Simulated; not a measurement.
RbCl (rock salt, Fm-3m) at seven volumes, plane-wave PAW PBEsol, scaled uniformly. One row is withheld.

```
V (Å³/atom)  P (GPa)  gap on the k-mesh (eV)
-----------  -------  ----------------------
31.865          1.99                    5.19
32.915             ?                       ?
33.966          0.54                    4.99
35.016          0.00                    4.90
36.067         -0.45                    4.81
37.117         -0.83                    4.73
38.168         -1.14                    4.66
```

Fit the shown pressures and predict the withheld one.

P = (3/2)B₀(x^(7/2) − x^(5/2))[1 + (3/4)(B′ − 4)(x − 1)] with x = (V₀/V)^(2/3). Least squares on the six rows gives V₀ = 35.014 Å³/atom, B₀ = 16.5 GPa, B′ = 5.19. At V = 32.915, x = 1.0421 and P = 1.20 GPa. The run itself gave 1.20 GPa.

Do the same for the gap.

A parabola in y = ln(V/V₀) gives E_g = 4.90 + (-2.9)y + (2)y² eV; at y = -0.0618 that is 5.09 eV. The run gave 5.09 eV.

Symmetry was held in the PBEsol relaxation. Spin–orbit coupling is left out wherever it is not named.

Potentials: the later of the program's two PAW sets.
